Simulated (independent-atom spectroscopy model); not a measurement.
## Ca₄H₁₂Rh₃: core-loss edges

Material: Ca₄H₁₂Rh₃, density 4.158 g/cm³ (from a DFT-relaxed cell). Calculated core-loss signals from Born partial cross sections, each subshell integrated from its own tabulated edge; fine structure, white lines and giant resonances are missing. Listed are K, p, d and f edges from 35 to 3200 eV; where a pair is split by more than 0.35 of the window only the lower edge is given, and overlap of windows is ignored.

Conditions: 200 keV beam, collection semi-angle 50 mrad, window 200 eV.

| edge (eV) | assignment | relative intensity | cross section (b) |
| --- | --- | --- | --- |
| 47 | Rh N2,3 | 100.0 | 107000 |
| 307 | Rh M4,5 | 38.8 | 41500 |
| 346 | Ca L2,3 | 29.6 | 23700 |
| 496 | Rh M2,3 | 5.5 | 5850 |
| 3004 | Rh L3 | 0.16 | 176 |

No peak is listed for H: its lines are not excited, lie outside the range or fall under the cut.
